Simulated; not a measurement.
Formation energies at 0 K from plane-wave PAW r²SCAN, against the elements in the same set-up, with no fitted corrections:

```tsv
phase	ΔH_f (eV/atom)
Si2Ru, Cmce (Si on 16g, Si on 16g, Ru on 8d, Ru on 8f)	-0.567
SiRu, P2_13 (Ru on 4a, Si on 4a)	-0.662
SiRu2, Pnma (Si on 4c, Ru on 4c, Ru on 4c)	-0.403
Si3Ru2, Pbcn (Pearson symbol oP40)	-0.625
Si3Ru5, Pbam (Pearson symbol oP16)	-0.459
```

Problem. Is Si3Ru5, Pbam (Pearson symbol oP16) stable against these phases and the elements?

Solution. The lowest competing mixture is 0.75 SiRu + 0.25 Ru (fractions of atoms) at -0.497 eV/atom, so it lies 37 meV/atom above it and would decompose. The full set behind this holds at least three quarters of the ordered compounds of these elements in the selection from the Crystallography Open Database that was checked; others could change the result.

Standing as an ambient phase not checked: Si3Ru5, Pbam (Pearson symbol oP16); Si2Ru, Cmce (Si on 16g, Si on 16g, Ru on 8d, Ru on 8f); SiRu2, Pnma (Si on 4c, Ru on 4c, Ru on 4c); Si3Ru2, Pbcn (Pearson symbol oP40). All cells were relaxed under the symmetry of their starts (and spin orders); stability against distortions was not tested throughout. Rows with no word on spin ran without spin polarisation. Scalar-relativistic: spin–orbit coupling is off unless named, which matters more the heavier the elements.

Potentials: the later of the program's two PAW sets.

Formation energies count from the lowest solids of the elements computed at the same level, not from gases.
